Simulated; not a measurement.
Here is the system:

Bi₂Te₃:
```cif
data_Bi6Te9
_chemical_formula_sum 'Bi6 Te9'
_space_group_name_H-M_alt 'R-3m :H'
_space_group_IT_number 166
_space_group_name_Hall '-R 3 2"'
_cell_length_a 4.40157
_cell_length_b 4.40157
_cell_length_c 31.60238
_cell_angle_alpha 90.000
_cell_angle_beta 90.000
_cell_angle_gamma 120.000
loop_
_atom_site_label
_atom_site_type_symbol
_atom_site_symmetry_multiplicity
_atom_site_Wyckoff_symbol
_atom_site_fract_x
_atom_site_fract_y
_atom_site_fract_z
_atom_site_occupancy
Bi1 Bi 6 c 0.00000 0.00000 0.39800 1
Te1 Te 6 c 0.00000 0.00000 0.21455 1
Te2 Te 3 a 0.00000 0.00000 0.00000 1
```
(The calculation used a cell of 5 atoms; values per cell refer to that cell.)

This is the r²SCAN+D4-relaxed structure.

All from DFT-r²SCAN+D4 with PAW potentials, unless another level is named. Predict the formation energy from the elements (no fitted shifts).

-0.27 eV/atom.

Predict the hole effective mass.

0.15, 0.15, 0.49 mₑ (principal values).

What about the HSE06 gap on the r²SCAN+D4 cell?

0.89 eV.

What about the gap with spin–orbit coupling?

about 0.12 eV on the mesh and path.

Predict the weight of the conduction-edge state by species (Voronoi cells).

Bi 63 %, Te 37 %.

What about the weight of the valence-edge state by species (Voronoi cells)?

Te 80 %, Bi 20 %.

Symmetry was held in the r²SCAN+D4 relaxation. The references are the lowest solids computed at this level, not always the standard phases. Scalar-relativistic: spin–orbit coupling is off unless named, which matters more the heavier the elements.

Potentials: the earlier of the program's two PAW sets. The files were generated under PBE; for other functionals the program regenerates the frozen cores, and for LDA and PBEsol the local potential too.
